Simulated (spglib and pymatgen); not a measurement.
A powder of CdI2 is trigonal.

Simulated powder pattern, Cu Kα1, λ = 1.54056 Å (kinematic, ideal powder, no thermal factors, no anomalous dispersion; the 18 strongest lines at most, above 1 %, up to 2θ = 90°):

```
2θ (°)  I/Imax (%)
------  ----------
12.15           73
24.44           14
25.17           13
26.27           19
26.95          100
27.69           20
29.37           19
30.29           61
31.27           15
39.30           38
42.14           73
44.02           18
44.58           24
50.08           13
50.73           17
52.77           12
67.47           32
68.01           14
```

**Question.** What lattice and cell parameters give these lines?

**Answer.** Centring P, a = b = 4.2852 Å, c = 58.2347 Å, α = β = 90.00°, γ = 120.00°. Lines: 12.15° (0008), 24.44° (0 0 0 16), 25.17° (1 0 -1 5)+(0 1 -1 5), 26.27° (1 0 -1 7)+(0 1 -1 7), 26.95° (0 1 -1 8)+(1 0 -1 8), 27.69° (1 0 -1 9)+(0 1 -1 9), 29.37° (1 0 -1 11)+(0 1 -1 11), 30.29° (0 1 -1 12)+(1 0 -1 12), 31.27° (1 0 -1 13)+(0 1 -1 13), 39.30° (1 0 -1 20)+(0 1 -1 20), 42.14° (1 1 -2 0), 44.02° (1 1 -2 8), 44.58° (1 0 -1 24)+(0 1 -1 24), 50.08° (0 0 0 32), 50.73° (2 0 -2 8)+(0 2 -2 8), 52.77° (2 0 -2 12)+(0 2 -2 12), 67.47° (1 1 -2 32), 68.01° (1 2 -3 8)+(2 1 -3 8). The structure behind the pattern has space group P-3m1 (No. 164); the lines alone need not fix it.

The structure is the DFT-relaxed one (GGA, GGA+U or r2SCAN) of Materials Project entry mp-567534. Analysis: spglib and pymatgen, 0.01 Å.
